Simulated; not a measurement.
Monolayer WSe2 (1T′-type, P2_1/m in the vacuum cell, 6 atoms) under equal strain ε along x and y, atoms relaxed, the unnamed program at the PBE level (PAW). Strained cells keep size and symmetry, so buckling is not allowed; words on stability below refer to the unstrained layer.

```tsv
ε (%)	tension xx (N/m)
-4	-6.27
-2	-2.93
0	0.00
2	2.45
4	?
```

**Question.** Fit the shown tensions and predict the withheld one.

**Answer.** A parabola gives σ = -0.01 + 134.3ε + (-556)ε² N/m, whose slope estimates C11 + C12. At ε = 0.04 that is 4.47 N/m. The run itself gave 4.38 N/m.

The layer was typed in or built on a layer type; whether it exists free-standing was not checked. Symmetry was held in the PBE relaxation; whether a distortion lowers the energy is not shown. The run is not spin-polarised. Spin–orbit coupling is left out wherever it is not named.

Potentials: the later of the program's two PAW sets.
